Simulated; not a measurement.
LaNbN3 (cubic perovskite, space group No. 221) at seven volumes, r²SCAN (plane waves, PAW), scaled uniformly. One row is withheld.

| V (Å³/atom) | P (GPa) |
|---|---|
| 12.462 | 23.35 |
| 12.873 | 14.44 |
| 13.284 | 6.71 |
| 13.695 | 0.00 |
| 14.105 | -5.80 |
| 14.516 | ? |
| 14.927 | -15.05 |

### Question
Fit the shown pressures and predict the withheld one.

### Answer
Third-order Birch–Murnaghan: P = (3/2)B₀(x^(7/2) − x^(5/2))[1 + (3/4)(B′ − 4)(x − 1)] with x = (V₀/V)^(2/3). Least squares on the six rows gives V₀ = 13.695 Å³/atom, B₀ = 206.6 GPa, B′ = 3.84. At V = 14.516, x = 0.9619 and P = -10.76 GPa. The run itself gave -10.79 GPa.

Space group Pm-3m (cubic perovskite). The start of the workflow was typed in or built on a structure type; neither database checked (COD, Materials Project) lists it. Whether it is the stable phase at ambient conditions was not checked. The r²SCAN relaxation kept the cubic symmetry of its start; its stability against distortions is not shown here. Magnetic state: weakly ferrimagnetic, with small moments mainly on the three N atoms and an opposite one on Nb. It is probably not the ground state: a non-magnetic solution at nearly the same volume, on a coarser k-mesh (8×8×8 against 10×10×10), came out lower in energy. Antiferromagnetic orders in larger cells were not tried. Other orbital occupations within this spin state were not tried. No Hubbard U is applied. Scalar-relativistic: spin–orbit coupling is off unless named, which matters more the heavier the elements.

Potentials: the later of the program's two PAW sets.
